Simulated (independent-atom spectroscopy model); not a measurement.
Calculated for a thin film: kinematic factor at the mean atomic weight, Rutherford cross section in the laboratory frame with L'Ecuyer screening, area = atoms × cross section. Energy loss, isotope splitting and nuclear resonances are left out, resolution is ideal, and atoms about as light as the ion give no peak. Conditions: 3 MeV ⁷Li ions, scattering angle 165°.

Task: Which composition gives this spectrum?

```csv
energy (keV),relative intensity
215,0.048
1616,8.8
2413,100.0
```

In this model the signal per atom, relative to the largest, is 0.00578 for the peak at 215, 0.152 for the peak at 1616, 1.00 for the peak at 2413.

A. Sc₁₄CI₂₄
B. Sc₁₄CI₁₁
C. Sc₄CI₇
D. Sc₇CI₁₂

Result: D. Assignments: 215 C, 1616 Sc, 2413 I. Intensity over signal per atom gives C 0.048/0.00578 ≈ 8.3, Sc 8.8/0.152 ≈ 58, I 100.0/1.00 ≈ 100, in the ratio 1 : 7 : 12.
